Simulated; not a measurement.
# Quadrupolar parameters in Na2ZnS2

The cell is a computed structure from the Materials Project (it need not be an observed phase), atoms as given.

Space group P2_1/c (No. 14); a = 8.7912, b = 7.0288, c = 6.8101 Å, β = 93.97°.

| site | Wyckoff | site symmetry | x | y | z |
| --- | --- | --- | --- | --- | --- |
| Na1 | 4e | 1 | 0.6761 | 0.8283 | 0.0481 |
| Na5 | 4e | 1 | 0.0515 | 0.7374 | 0.0120 |
| Zn | 4e | 1 | 0.3715 | 0.9052 | 0.3461 |
| S13 | 4e | 1 | 0.5880 | 0.3887 | 0.8032 |
| S17 | 4e | 1 | 0.1454 | 0.4564 | 0.7476 |

One atom of each set is listed.

Computed with an electronic-structure code: DFT, PBE, plane waves and PAW, scalar-relativistic, 420 eV cutoff, Γ-centred 3×4×4 k-points, Fermi–Dirac smearing 0.02 eV.

C_Q = eQV_zz/h, which is 24.18 MHz for Q = 1 b and V_zz = 10²¹ V/m²; η = (V_xx − V_yy)/V_zz.

Na-23: I = 3/2, Q = 104.0 mb; Zn-67: I = 5/2, Q = 122.0 mb; ³³S: I = 3/2, Q = -69.40 mb. Nuclear quadrupole moments: year-2017 set (Pyykkö).

Question: What field gradients does the calculation give at each kind of site?

Answer: 

```tsv
site	atoms	first shell	V_xx, V_yy, V_zz (10²¹ V/m²)	η	C_Q (MHz)
Na1	4	6 S at 2.79–3.57 Å; also 4 Zn at 3.09–3.51 Å, 5 Na at 3.39–3.94 Å	-0.12, -0.69, 0.81	0.71	2.04
Na5	4	4 S at 2.78–2.84 Å	0.35, 0.58, -0.93	0.25	-2.33
Zn	4	4 S at 2.27–2.43 Å	0.56, 3.48, -4.03	0.72	-11.9
S13	4	3 Zn at 2.34–2.43 Å; also 3 Na at 2.79–3.24 Å	0.83, 5.67, -6.50	0.74	10.9
S17	4	1 Zn at 2.27 Å; also 6 Na at 2.78–2.85 Å	-2.99, -3.91, 6.91	0.13	-11.6
```

At S13 V_zz stands upright on the plane through its three neighbours (within 7°). At S17 V_zz points along its bond to Zn (within 4°).

Timing: a run of the calculation behind this (20 atoms in its input) took 50 s (wall time) on one thread of Intel Xeon 6975P-C (Granite Rapids), with a peak memory of 1.1 GiB. The command was `dft run input.yaml --threads 1 --pin off --max-ram 2560MiB --backend cpu --events-out ev --progress --plain --runs-dir out`. The host was shared with other jobs. The program was a development build.
